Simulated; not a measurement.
SrTe:
```cif
data_Sr4Te4
_chemical_formula_sum 'Sr4 Te4'
_space_group_name_H-M_alt 'Fm-3m'
_space_group_IT_number 225
_space_group_name_Hall '-F 4 2 3'
_cell_length_a 6.60692
_cell_length_b 6.60692
_cell_length_c 6.60692
_cell_angle_alpha 90.000
_cell_angle_beta 90.000
_cell_angle_gamma 90.000
loop_
_atom_site_label
_atom_site_type_symbol
_atom_site_symmetry_multiplicity
_atom_site_Wyckoff_symbol
_atom_site_fract_x
_atom_site_fract_y
_atom_site_fract_z
_atom_site_occupancy
Sr1 Sr 4 a 0.00000 0.00000 0.00000 1
Te1 Te 4 b 0.50000 0.50000 0.50000 1
```
(The calculation used a cell of 2 atoms; values per cell refer to that cell.)

Relaxed with PBEsol. Independent-particle spectrum: no excitons, no local fields, no scissors shift; 0.1 eV broadening; ε₁ of the summed bands alone.

Tabulate the dielectric function from the unnamed program at the PBEsol level (PAW).



| E (eV) | ε₁ xx | ε₂ xx |
|---|---|---|
| 0.0 | 6.80 | 0.00 |
| 0.5 | 6.88 | 0.00 |
| 1.0 | 7.14 | 0.00 |
| 1.5 | 7.68 | 0.00 |
| 2.0 | 8.84 | 0.00 |
| 2.5 | 11.43 | 2.77 |
| 3.0 | 10.61 | 5.65 |
| 3.5 | 7.64 | 7.61 |
| 4.0 | 6.67 | 7.82 |
| 4.5 | 5.47 | 8.48 |
| 5.0 | 2.15 | 11.21 |
| 5.5 | 1.31 | 8.20 |
| 6.0 | -0.77 | 7.84 |
| 6.5 | -2.72 | 7.12 |
| 7.0 | -2.97 | 3.92 |
| 7.5 | -2.61 | 3.72 |
| 8.0 | -1.79 | 2.60 |
| 8.5 | -2.53 | 1.13 |
| 9.0 | -0.89 | 0.58 |
| 9.5 | -0.21 | 1.05 |
| 10.0 | -0.62 | 1.18 |
| 10.5 | -0.86 | 1.30 |
| 11.0 | -0.53 | 0.86 |
| 11.5 | -0.11 | 0.41 |
| 12.0 | 0.69 | 0.58 |

From ε at 3.8 eV (xx: 6.86 + 7.45i), find n, k, the normal reflectivity and the absorption coefficient.

n = 2.91, k = 1.278, R = 31 %, α = 2kE/ħc = 490000 cm⁻¹.

With all bands, ε∞ without local fields is 6.86. DFPT, with local fields, gives 6.21.

The PBEsol relaxation kept the symmetry of its start; of distortions, only those at the zone centre were tested. Spin–orbit coupling is left out wherever it is not named.

Potentials: the later of the program's two PAW sets.
